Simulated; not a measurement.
Volume from PBEsol minus that from r²SCAN (% of the latter), each on its own relaxed cell (plane waves, PAW; no spin–orbit coupling, no Hubbard U), over 53 phases of the class «carbides, borides and silicides»: what sign and size do you expect?

Median -1.5 %; eight in ten lie between -3.8 and -0.3 %, and 9 % are above zero.

Some cases that may be named, with their rank among the 53 from the lowest: SiGe -22.3 % (rank 1; not an effect of the functional, since the two cells are different structures: R-3m with Ge on 3a and Si on 3b under PBEsol, R-3m with both on 6c under r²SCAN); Fe3C, P6_322 (Fe on 6g, C on 2c) -5.7 % (rank 2); HfB2, P6/mmm (Hf on 1a, B on 2d) -1.5 % (rank 27); SiB2Mo5, I4/mcm (Si on 4a, B on 8h, Mo on 4c, Mo on 16l) -1.4 % (rank 28); CoSi, P2_13 (Co on 4a, Si on 4a) 0.2 % (rank 51); SiNi, P2_13 (Si on 4a, Ni on 4a) 0.2 % (rank 53).

The phases are those computed here (of each formula those with measured values and the lowest at some level), not a balanced benchmark, and neither functional is the truth. Apart from SiGe, pairs that end in unlike spin orders or unlike minima (c/a over 6 % apart, 30 % for weakly bound crystals), magnets with 4f shells, solids of gases and phases set aside for tests are left out.

5 of the phases carry moments, in the orders computed and without U.

Spin orders computed, not proven ground states: Fe3C, P6_322 (Fe on 6g, C on 2c) with PBEsol ferromagnetic; Fe3C, P6_322 (Fe on 6g, C on 2c) with r²SCAN ferromagnetic. Typed or built starts, not in the databases checked: SiGe, R-3m (Ge on 3a, Si on 3b); SiGe, R-3m (Si on 6c, Ge on 6c). Not the usual ambient phase: SiNi, P2_13 (Si on 4a, Ni on 4a). Standing as an ambient phase not checked: Fe3C, P6_322 (Fe on 6g, C on 2c); SiB2Mo5, I4/mcm (Si on 4a, B on 8h, Mo on 4c, Mo on 16l). Began spin-polarised and lost the moments: CoSi, P2_13 (Co on 4a, Si on 4a) with r²SCAN. All cells were relaxed under the symmetry of their starts (and spin orders); stability against distortions was not tested throughout. Named crystals with no word on spin ran without spin polarisation. Spin–orbit coupling is left out wherever it is not named.

Potentials: the later of the program's two PAW sets.

The program is a plane-wave DFT code.
